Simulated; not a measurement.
**Question.** ZrGeTe in space group P4/nmm (No. 129; Zr on 2c, Ge on 2a, Te on 2c) is relaxed with DFT-LDA with PAW potentials. What lattice parameters of the conventional cell result?

**Answer.** a = 3.818 Å, c = 8.483 Å.

**Question.** Give the free coordinates with the occupied sites.

**Answer.** In one choice of origin and axes:

| atom | site | symmetry | x | y | z |
|---|---|---|---|---|---|
| Zr | 2c | 4mm | 0.5000 | 0.0000 | 0.2481 |
| Ge | 2a | -4m2 | 0.0000 | 0.0000 | 0.0000 |
| Te | 2c | 4mm | 0.0000 | 0.5000 | 0.3797 |

**Question.** Is it a metal or does it have a gap at this level?

**Answer.** No gap at this level.

The first step of the workflow began from a Materials Project structure, measured or hypothetical; the Crystallography Open Database files this formula in space group No. 129, but the cells were not matched. Whether it is the stable phase at ambient conditions was not checked. Symmetry was held in the LDA relaxation; its stability against distortions is not shown here. The run is not spin-polarised. Scalar-relativistic: spin–orbit coupling is off unless named, which matters more the heavier the elements.

Potentials: the later of the program's two PAW sets.
